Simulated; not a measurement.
BN in space group P6_422 (No. 181; B on 3d, N on 3c) at seven volumes, DFT-LDA with PAW potentials, shape and atoms relaxed at each. One row is withheld.

```tsv
V (Å³/atom)	P (GPa)	gap on the k-mesh (eV)
5.026	45.72	3.77
5.192	28.24	3.74
5.357	13.10	3.71
5.523	-0.01	3.67
5.689	-11.39	3.63
5.854	-21.26	3.60
6.020	?	?
```

Question: Fit the shown pressures and predict the withheld one.

Answer: P = (3/2)B₀(x^(7/2) − x^(5/2))[1 + (3/4)(B′ − 4)(x − 1)] with x = (V₀/V)^(2/3). Least squares on the six rows gives V₀ = 5.523 Å³/atom, B₀ = 407 GPa, B′ = 3.73. At V = 6.020, x = 0.9442 and P = -29.86 GPa. The run itself gave -29.82 GPa.

Question: Do the same for the gap.

Answer: A parabola in y = ln(V/V₀) gives E_g = 3.67 + (-1.2)y + (-1)y² eV; at y = 0.0862 that is 3.56 eV. The run gave 3.56 eV.

The start of the workflow was typed in or built on a structure type; neither database checked (COD, Materials Project) lists it. It is none of the familiar phases of BN (layered hexagonal, space group No. 194; zincblende, No. 216; wurtzite, No. 186). The cell was relaxed with LDA under the symmetry of its start; phonons on a q-mesh show no instability. The volume moved by -34 % from the start of the relaxation. The relaxed crystal is a dense three-dimensional network in which each atom is bonded to four of the other element, hence the high bulk modulus.

Potentials: the later of the program's two PAW sets.
